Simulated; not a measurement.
MoP:
```cif
data_MoP
_chemical_formula_sum 'Mo1 P1'
_space_group_name_H-M_alt 'P-6m2'
_space_group_IT_number 187
_space_group_name_Hall 'P -6 2'
_cell_length_a 3.23468
_cell_length_b 3.23468
_cell_length_c 3.18230
_cell_angle_alpha 90.000
_cell_angle_beta 90.000
_cell_angle_gamma 120.000
loop_
_atom_site_label
_atom_site_type_symbol
_atom_site_symmetry_multiplicity
_atom_site_Wyckoff_symbol
_atom_site_fract_x
_atom_site_fract_y
_atom_site_fract_z
_atom_site_occupancy
Mo1 Mo 1 a 0.00000 0.00000 0.00000 1
P1 P 1 f 0.66667 0.33333 0.50000 1
```

Relaxed at zero pressure with the unnamed program at the r²SCAN level (PAW).

Problem. The volume is raised by 6 % and shape and atoms relax at that volume. What pressure results, and how do the axes share the change?

Solution. -11.6 GPa; a 2.3 %, b 2.3 %, c 1.2 %; the energy rises by 33 meV/atom.

Problem. Give the new structure.

Solution. 
Space group P-6m2 (No. 187); a = b = 3.3103 Å, c = 3.2209 Å, α = β = 90.00°, γ = 120.00°

| atom | site | symmetry | x | y | z |
|---|---|---|---|---|---|
| Mo | 1a | -6m2 | 0.0000 | 0.0000 | 0.0000 |
| P | 1f | -6m2 | 0.6667 | 0.3333 | 0.5000 |

The phase is kept; no other phase was compared at this pressure.

Symmetry was held in the r²SCAN relaxation; of distortions, only those at the zone centre were tested. No spin polarisation was allowed.

Potentials: the later of the program's two PAW sets.
